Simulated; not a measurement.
Given:

TiRu:
```cif
data_RuTi
_chemical_formula_sum 'Ti1 Ru1'
_space_group_name_H-M_alt 'Pm-3m'
_space_group_IT_number 221
_space_group_name_Hall '-P 4 2 3'
_cell_length_a 3.08119
_cell_length_b 3.08119
_cell_length_c 3.08119
_cell_angle_alpha 90.000
_cell_angle_beta 90.000
_cell_angle_gamma 90.000
loop_
_atom_site_label
_atom_site_type_symbol
_atom_site_symmetry_multiplicity
_atom_site_Wyckoff_symbol
_atom_site_fract_x
_atom_site_fract_y
_atom_site_fract_z
_atom_site_occupancy
Ti1 Ti 1 a 0.00000 0.00000 0.00000 1
Ru1 Ru 1 b 0.50000 0.50000 0.50000 1
```

This is the PBE-relaxed structure.

Question: All from PBE in a plane-wave PAW code, unless another level is named. Give the formation energy from the elements (no fitted shifts).

Answer: -0.75 eV/atom.

Question: Give the density of states at the Fermi level.

Answer: 0.26 states/eV per atom (mean over ±0.08 eV).

The workflow started from a Materials Project entry (that database holds measured and hypothetical structures alike); the Crystallography Open Database files this formula in space group No. 221, but the cells were not matched. Whether it is the stable phase at ambient conditions was not checked. Symmetry was held in the PBE relaxation; its stability against distortions is not shown here. No spin polarisation was allowed. The references are the lowest solids computed at this level, not always the standard phases. Scalar-relativistic: spin–orbit coupling is off unless named, which matters more the heavier the elements.

Potentials: the later of the program's two PAW sets.
